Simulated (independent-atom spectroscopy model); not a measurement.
**X-ray reflectivity of MoSe₂ / GaAs**

Simulated: specular X-ray reflectivity by Parratt recursion with Névot-Croce roughness and Henke factors; no beam divergence or background; θ is the grazing angle of incidence, not 2θ. Photon energy 8047.8 eV; layers from the top.

| layer | density (g/cm³) | thickness (nm) | roughness of its top (nm) |
| --- | --- | --- | --- |
| MoSe₂ | 6.44 | 1.81 | 0.54 |
| GaAs | 5.32 | substrate | 0.6 |

```
θ (°)  log₁₀ R
  0.1    -0.01
 0.15    -0.02
  0.2    -0.03
 0.25    -0.04
  0.3    -0.11
 0.35    -0.87
  0.4    -1.27
 0.45    -1.56
  0.5    -1.79
 0.55    -1.98
  0.6    -2.16
 0.65    -2.31
  0.7    -2.45
 0.75    -2.58
  0.8    -2.71
 0.85    -2.83
  0.9    -2.94
 0.95    -3.05
    1    -3.16
 1.05    -3.27
  1.1    -3.37
 1.15    -3.48
  1.2    -3.58
 1.25    -3.69
  1.3    -3.79
 1.35    -3.89
  1.4    -4.00
 1.45    -4.10
  1.5    -4.21
 1.55    -4.32
  1.6    -4.42
 1.65    -4.53
  1.7    -4.64
 1.75    -4.75
  1.8    -4.86
 1.85    -4.97
  1.9    -5.08
 1.95    -5.19
    2    -5.30
 2.05    -5.42
```

The reflectivity stays below one half from 0.35° on. Away from its ends the grid shows no minima deeper than 0.02 in log₁₀ R, and log₁₀ R is -5.4 at 2.05°.
